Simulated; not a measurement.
Values for one crystal, relaxed and computed with r²SCAN in a plane-wave PAW code; other levels are named.

```yaml
volume_per_atom: 21.22 Å³
electronic_character: metallic (no gap)
Bulk modulus (Birch–Murnaghan fit): 71.1 GPa
Density of states at the Fermi level: 0.73 states/eV per atom (mean over ±0.08 eV)
Formation energy from the elements (no fitted shifts): -0.14 eV/atom
Pressure derivative B′: 3.9
```

Question: Pick the material that matches.
(A) GdCu, CsCl type
(B) NdTl, CsCl type
(C) YInCu4, F-43m (Y on 4a, In on 4d, Cu on 16e)
(D) TbGa3Ru, Pm-3m (Tb on 3c, Ga on 1b, Ga on 8g, Ru on 3d)

Answer: A, GdCu, CsCl type

The workflow started from an entry of the Crystallography Open Database (COD). Whether it is the stable phase at ambient conditions was not checked. The cell was relaxed with r²SCAN under the symmetry of its start; whether a distortion lowers the energy is not shown. The final state is ferromagnetic, the only order run, not a proven ground state. The 4f shell is in the valence, and the state reached may lie above the lowest one. Other orbital occupations within this spin state were not tried. No Hubbard U is applied. The references are the lowest solids computed at this level, not always the standard phases. Scalar-relativistic: spin–orbit coupling is off unless named, which matters more the heavier the elements.

Potentials: the later of the program's two PAW sets.
